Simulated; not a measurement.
Data sheet: Ti₂C (DFT)

Ti$_{2}$C:
```xyz
12
Lattice="0.0000 4.3100 4.3100 4.3100 0.0000 4.3100 4.3100 4.3100 0.0000" Properties=species:S:1:pos:R:3 pbc="T T T"
Ti     7.5970     5.3330     5.3330
Ti     5.4420     5.4420     3.1780
Ti     5.3330     7.5970     5.3330
Ti     3.1780     3.1780     3.1780
Ti     7.5970     7.5970     7.5970
Ti     5.4420     3.1780     5.4420
Ti     5.3330     5.3330     7.5970
Ti     3.1780     5.4420     5.4420
C      1.0775     1.0775     1.0775
C      1.0775     3.2325     3.2325
C      3.2325     3.2325     1.0775
C      3.2325     1.0775     3.2325
```

Space group Fd-3m (No. 227); conventional cell a = b = c = 8.620 Å, α = β = γ = 90.00°.

Method: r²SCAN (plane waves, PAW). The cell and atoms are relaxed at this level. Other levels are named where they apply.

**Cell and energy**

- Volume per atom: 13.34 Å³
- Density: 4.47 g/cm³
- Formation energy from the elements (no fitted shifts): -747 meV/atom

**Electronic structure**

- Electronic character = metallic (no gap)
- Density of states at the Fermi level = 0.37 states/eV per atom (mean over ±0.08 eV)

**Mechanics**

- Bulk modulus (Birch–Murnaghan fit): 147 GPa
- Pressure derivative B′: 4.3
- Elastic constants (relaxed ions, GPa): C11 = 201, C12 = 120, C44 = 124
- Mechanical stability: stable (all eigenvalues of C positive)
- Hill bulk and shear moduli: 147 and 79.1 GPa
- Young's modulus: 201 GPa
- Poisson's ratio: 0.27
- Debye temperature from the elastic constants: 588 K

**Phonons**

* **Highest zone-centre frequency**: 721 cm⁻¹
* **Zone-centre stability**: no imaginary mode at Γ

**Charges**

* **Bader charges**: Ti +1.10, C -2.20 e

The workflow started from a Materials Project entry (that database holds measured and hypothetical structures alike); the Crystallography Open Database copy checked does not list it. Its standing as an ambient phase is unchecked. The r²SCAN relaxation kept the symmetry of its start. No spin polarisation was allowed. As this level gives no gap, shear constants depend on the k-mesh and smearing (Fermi–Dirac, 0.1 eV here). As this level gives no gap, phonon frequencies hold no LO–TO term and depend on the k-mesh and smearing (Fermi–Dirac, 0.1 eV here). The references are the lowest solids computed at this level, not always the standard phases.

Potentials: the later of the program's two PAW sets.
